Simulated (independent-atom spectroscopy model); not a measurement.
X-ray reflectivity of Ru / Ti / SnO₂ / Cr / Si

Calculated: specular X-ray reflectivity by Parratt recursion with Névot-Croce roughness and Henke factors; no beam divergence or background; θ is the grazing angle of incidence, not 2θ. Photon energy 6930.3 eV; layers from the top.

```tsv
layer	density (g/cm³)	thickness (nm)	roughness of its top (nm)
Ru	11.89	24.2	0.16
Ti	3.93	1.81	0.54
SnO₂	6.44	17.3	0.18
Cr	6.87	34.8	0.78
Si	2.33	substrate	0.38
```

(θ (°), log₁₀ R): (0.060, -0.01), (0.070, -0.01), (0.080, -0.01), (0.090, -0.01), (0.100, -0.02), (0.110, -0.02), (0.120, -0.02), (0.130, -0.02), (0.140, -0.02), (0.150, -0.02), (0.160, -0.03), (0.170, -0.03), (0.180, -0.03), (0.190, -0.03), (0.200, -0.03), (0.210, -0.03), (0.220, -0.04), (0.230, -0.04), (0.240, -0.04), (0.250, -0.04), (0.260, -0.05), (0.270, -0.05), (0.280, -0.05), (0.290, -0.05), (0.300, -0.05), (0.310, -0.06), (0.320, -0.06), (0.330, -0.06), (0.340, -0.07), (0.350, -0.07), (0.360, -0.07), (0.370, -0.08), (0.380, -0.08), (0.390, -0.08), (0.400, -0.09), (0.410, -0.09), (0.420, -0.10), (0.430, -0.11), (0.440, -0.11), (0.450, -0.12)

Away from its ends the grid shows no minima deeper than 0.02 in log₁₀ R, and log₁₀ R is -0.1 at 0.45°.
